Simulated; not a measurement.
Input file for the program:

Input:
```yaml
crystal:
  lattice:
    - [1.5914514052, 0.9188248972, 7.7122210366]
    - [-1.5914514052, 0.9188248972, 7.7122210366]
    - [0.0, -1.8376497944, 7.7122210366]
  atoms:
    - { symbol: Mg, position: [0.0, 0.0, 0.0] }
    - { symbol: Mg, position: [0.2220409966, 0.2220409966, 0.2220409966] }
    - { symbol: Mg, position: [0.7779590034, 0.7779590034, 0.7779590034] }
kpoints:
  mp_grid: { grid: [15, 15, 15] }
  band_path:
    path:
      - [[0.0, 0.0, 0.0], [0.5, 0.5, 0.5], [0.8238706281, 0.1761293719, 0.5]]  # Γ-T-H_2
      - [[0.5, -0.1761293719, 0.1761293719], [0.5, 0.0, 0.0], [0.0, 0.0, 0.0], [0.338064686, -0.338064686, 0.0]]  # H_0-L-Γ-S_0
      - [[0.661935314, 0.0, 0.338064686], [0.5, 0.0, 0.5], [0.0, 0.0, 0.0]]  # S_2-F-Γ
    npoints: 16
basis: { xc_grid: 2 }
hamiltonian:
  xc: pbesol
  pseudopotentials: { kind: paw }
scf:
  n_extra_bands: 8
  convergence: { dr2_threshold: 0.0000000001 }
  occupations: { method: gaussian, width: 0.1 }
checkpoint: { write: metal.run }
output:
  forces: true
  stress: true
  eigenvalues: true
  cutoff_correction: 700 eV
  dos:
    e_range: [-15.0, 12.0]
    de: 0.05
    nscf_kmesh: { grid: [23, 23, 23] }
    projected: { site_lists: { cell: [Mg] } }
```

Output (shortened):

```
basis.fft_grid_basis auto: the FFT boxes are laid along the combinations [[1, 0, -1], [0, 1, -1], [0, 0, 1]] of the cell's own vectors, 3.183, 3.183 and 7.928 …
Pseudopotential: Mg, paw, valence charge 10
Functional definition: PBEsol
Crystal: 3 atoms, lattice volume = 67.664 Å³
Basis set: ecut = 420 eV, 1321 PW (Γ), FFT grids on a1−a3, a2−a3, a3, exchange–correlation on 48×48×108 points (8 copies of the dense FFT grid, shifted against one another)
Bands: 23, of which v1, the nominal top of the filled ones, is band 15 counted from 1 (14 counted from 0)
Symmetry: 12 space group operations
Space group: R-3m (ITA 166), of the structure as read, at distance tolerance 4.1e-5 Å
k-points: 344 of 3375
SCF iter   1: F=—  HF=-5736.150979 eV  |F-HF|=—  |Δ(HF+E_count)|=         —  Δρ=2.07e-3  dr2=3.05e-3  ethr=1.77e-3  ⟨swp⟩=5.0  Hψ=33333  notcnv=0  defer=275
preconditioner: auto → Kerker (q_TF=auto, 2.382 Å⁻¹)
SCF iter   2: F=—  HF=-5736.148778 eV  |F-HF|=—  |Δ(HF+E_count)|=   2.20e-3  Δρ=9.59e-4  dr2=1.22e-3  ethr=1.02e-5  ⟨swp⟩=2.3  Hψ=13568  notcnv=0  defer=294
SCF iter   3: F=—  HF=-5736.148526 eV  |F-HF|=—  |Δ(HF+E_count)|=   2.52e-4  Δρ=2.48e-4  dr2=1.73e-4  ethr=4.06e-6  ⟨swp⟩=2.1  Hψ=12138  notcnv=0  defer=294
SCF iter   4: F=—  HF=-5736.148502 eV  |F-HF|=—  |Δ(HF+E_count)|=   2.41e-5  Δρ=9.50e-5  dr2=2.07e-6  ethr=5.77e-7  ⟨swp⟩=1.4  Hψ=7756  notcnv=0  defer=294
SCF iter   5: F=—  HF=-5736.148487 eV  |F-HF|=—  |Δ(HF+E_count)|=   1.48e-5  Δρ=2.12e-5  dr2=2.47e-7  ethr=6.91e-9  ⟨swp⟩=2.0  Hψ=12312  notcnv=0  defer=294
SCF iter   6: F=—  HF=-5736.148487 eV  |F-HF|=—  |Δ(HF+E_count)|=   7.89e-8  Δρ=4.27e-6  dr2=1.17e-8  ethr=8.22e-10  ⟨swp⟩=2.0  Hψ=11351  notcnv=0  defer=294
SCF iter   7: F=—  HF=-5736.148487 eV  |F-HF|=—  |Δ(HF+E_count)|=   5.40e-9  Δρ=1.05e-6  dr2=1.06e-9  ethr=3.89e-11  ⟨swp⟩=2.0  Hψ=11158  notcnv=0  defer=294
SCF iter   8: F=-5736.148487 eV  HF=-5736.148487 eV  |F-HF|=1.91e-11  |Δ(HF+E_count)|=  2.29e-10  Δρ=2.46e-7  dr2=2.50e-11  ethr=1.00e-12  ⟨swp⟩=8.6  Hψ=31096  notcnv=0
SCF 1 converged in 8 iterations: F = -5736.148487 eV  dr2 = 2.50e-11
NSCF: frozen V_eff on 115 k-points
NSCF: frozen V_eff on 1156 k-points
SCF converged after 8 iterations
Free energy (F): -5736.148487 eV
Harris-Foulkes:  -5736.148487 eV  (|F-HF|=1.91e-11)
Internal energy: -5736.142598 eV  (E = F + TS)
E sigma→0 (E₀):  -5736.145543 eV
Entropy (-TS):   -0.005889 eV (-1.963 meV/atom)
Estimated correction to a cutoff of 700 eV: -0.000546 eV
Fermi energy:    5.740254 eV
--- Per-component energies (eV) ---
  E_band       = -1063.901678
  E_kinetic    = 224.894382
  E_local      = -4840.472298  (includes V_loc(G=0)·N_el)
  E_nonlocal   = 289.117397
  E_hartree    = 1726.372042
  E_xc         = -84.521510
  E_vxc        = -109.584330  (∫ρ·V_xc dr)
  E_paw        = -843.798547  (= ΣΔE_a)
  E_vpaw       = -80.600714  (= ΣTr[D̂ρ^β])
  E_aug_tail   = -0.000007  (compensation charges beyond the density's cutoff)
  E_ewald      = -2207.910643
  E_core_change = 0.176587  (= ΣΔE_core)
  E_smearing   = -0.005889  (= −TS)
  E_closure    = 0.000000  (closes the sum)
  Σ components = -5736.148487   (vs F -5736.148487, Δ=0.00e0)
  [band-id]    e_kinetic+e_local+e_nonlocal+2·e_hartree+e_vxc+e_vpaw+e_augmentation_tail = -1063.901487   (vs E_band -1063.901678, Δ=1.91e-4)
--- Forces (eV/Å), atoms counted from 1 ---
  atom   1  Mg     0.00000000     0.00000000     0.00000000
  atom   2  Mg     0.00000000     0.00000000    -0.00017270
  atom   3  Mg     0.00000000     0.00000000     0.00017270
  max |Σ_I F_I| component: 0.0 eV/Å
--- Stress (GPa, compression-positive) ---
       -0.000713       0.000000       0.000000
        0.000000      -0.000713       0.000000
        0.000000       0.000000       0.002011
  P = ⅓ Tr σ = 0.0002 GPa (0.002 kbar)
--- Band table (eV; the first three rows and the last of 344) ---
  k-point 0: bands = ["-69.8730", "-69.8710", "-69.8674", "-36.8248", "-36.8215", "-36.8013", "-36.8013", "-36.7994", "-36.7994", "-36.7959", "-36.7947", "-36.7947", "-1.2536", "1.2487", "1.2592", "8.4627", "8.4654", "16.9406", "16.9406", "17.0826", …
  k-point 1: bands = ["-69.8728", "-69.8709", "-69.8673", "-36.8247", "-36.8212", "-36.8022", "-36.8016", "-36.8004", "-36.7997", "-36.7962", "-36.7957", "-36.7949", "-1.1638", "1.2312", "1.4507", "8.3353", "8.7479", "15.1864", "15.9407", "16.0276", …
  k-point 2: bands = ["-69.8725", "-69.8707", "-69.8671", "-36.8245", "-36.8207", "-36.8048", "-36.8030", "-36.8025", "-36.8005", "-36.7989", "-36.7967", "-36.7955", "-0.8951", "1.3828", "1.8200", "8.3590", "9.1807", "13.1217", "14.0195", "15.1825", …
  k-point 343: bands = ["-69.8726", "-69.8712", "-69.8672", "-36.8317", "-36.8069", "-36.8042", "-36.8028", "-36.8022", "-36.7989", "-36.7987", "-36.7959", "-36.7953", "-0.5605", "-0.5022", "4.1369", "4.6573", "13.4849", "13.7129", "15.1346", "15.8361", …
```

Cost: very roughly 80 core-seconds on shared cores.

The workflow started from a Materials Project entry (that database holds measured and hypothetical structures alike); the Crystallography Open Database copy checked does not list it. It is not the phase usual at ambient conditions (space group No. 194). The PBEsol relaxation kept the symmetry of its start; whether a distortion lowers the energy is not shown.

Potentials: the later of the program's two PAW sets.

The program is a plane-wave DFT code.
